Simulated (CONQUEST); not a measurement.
Worked example: self-consistent single point of PbSe (Fm-3m, 8 atoms in the cell; from Materials Project mp-2201, changed as shown) in CONQUEST.

Level of theory: LDA (PW92), numerical atomic orbitals double-zeta with polarisation (the shipped basis), PseudoDojo norm-conserving potentials made for LDA (CONQUEST 1.3).

The change in words: volume scaled by 1.01. Reference geometry (Fm-3m):
```
CELL_PARAMETERS angstrom
      6.18165     0.00000     0.00000
      0.00000     6.18165     0.00000
      0.00000     0.00000     6.18165
ATOMIC_POSITIONS crystal
  Pb 0.00000 0.00000 0.00000
  Pb 0.00000 0.50000 0.50000
  Pb 0.50000 0.00000 0.50000
  Pb 0.50000 0.50000 0.00000
  Se 0.50000 0.00000 0.00000
  Se 0.50000 0.50000 0.50000
  Se 0.00000 0.00000 0.50000
  Se 0.00000 0.50000 0.00000
```

Reference input (self-consistent single point, DFT, LDA (PW92), numerical atomic orbitals double-zeta with polarisation (the shipped basis), PseudoDojo norm-conserving potentials made for LDA): basis = DZP; Diag.MPMeshX, Y, Z = 4 4 4; potentials = PseudoDojo norm-conserving LDA; Grid.GridCutoff = 140 Ha; DM.SolutionMethod = diagon; Diag.SmearingType = 1; Diag.kT = 0.001837 Ha; Diag.GammaCentred = true; Diag.MPOrder = 0; minE.SCTolerance = 1.0e-06; SC.MaxIters = 100; SC.LinearMixingFactor = 0.3. This run's input differs from it in these lines:

```diff
@@ -32,5 +32,5 @@
 # file: input.coords
-    11.681625498      0.000000000      0.000000000
-     0.000000000     11.681625498      0.000000000
-     0.000000000      0.000000000     11.681625498
+    11.720431024      0.000000000      0.000000000
+     0.000000000     11.720431024      0.000000000
+     0.000000000      0.000000000     11.720431024
 8
```

Output, abridged:

```
    new_SC_potl: Starting.  Tolerance:  0.10000E-05

    PulayMixSC: Starting Pulay mixing, A_up =  0.300 A_dn =  0.300
    PulayMixSC: Spin non-polarised calculation.
    PulayMixSC: with Kerker preconditioning, q0 =  0.100
          Harris-Foulkes Energy            :      -765.879410458842358 Ha
          (TS=0 as O(N) or entropic contribution is negligible)
          DFT Total Energy                 :      -765.755464073955409 Ha
          Total number of electrons        :       120.000000000006295
    PulayMixSC: Pulay iteration     1 residual:              0.93365E-03
   [... lines left out ...]
          (TS=0 as O(N) or entropic contribution is negligible)
          DFT Total Energy                 :      -765.824893364905847 Ha
          Total number of electrons        :       120.000056104801587
    PulayMixSC: Pulay iteration     7 residual:              0.17332E-05
          Harris-Foulkes Energy            :      -765.824893555352219 Ha
          (TS=0 as O(N) or entropic contribution is negligible)
          DFT Total Energy                 :      -765.824893555566973 Ha
          Total number of electrons        :       120.000056050917379
    PulayMixSC: Pulay iteration     8 residual:              0.85360E-07
    PulayMixSC: Reached SCF tolerance of  0.85360E-07 after      8 iterations
      | Number of electrons      =       120.000056
      |* band energy as 2Tr[K.H] =      -122.763341420044966 Ha
      |  screened ion-ion energy =      -582.745453841576250 Ha
      |  Ha correction           =         0.950252132130772 Ha
      |  XC correction           =       -61.266350829903210 Ha
      |* Harris-Foulkes energy   =      -765.824893555352219 Ha
      |* DFT total energy        =      -765.824893555566973 Ha
      |  estimated accuracy      =         0.000000000214754 Ha

    force: Forces on atoms (Ha/a0)
    force:  Atom   X              Y              Z
    force:     1  -0.0000000000  -0.0000000000   0.0000000000
   [... zero for the other atoms too ...]

    force: Maximum force :        0.00000000(Ha/a0) on atom         7 in z direction
    force: Force Residual:        0.00000000 Ha/a0
    force: Total stress:          3.26851098     3.26851098     3.26851098 GPa
    force: Average pressure:     -3.26851098 GPa

    force: Finished force
    get_E_and_F: Change in energy during last step of electronic optimisation:  0.12884E-06
```

The run converged in 8 iterations. CONQUEST prints the stress tensor with tension positive. Against the reference run the free energy rises by 5.8 meV/atom, the pressure goes from -3.04 to -3.27 GPa and the gap on the mesh goes from 0.384 to 0.411 eV.

Spin-orbit coupling is left out, which matters for bands and gaps with elements this heavy. The program uses no crystal symmetry, so grid and mesh can part values that symmetry would make equal. The atom-centred basis is finite, which shifts total energies, pressures and gaps against plane waves. The structure comes from a collection of computed structures, made at another level of theory; the collection holds predicted forms beside known ones.

Cost on one core: roughly 2.1 core-minutes.
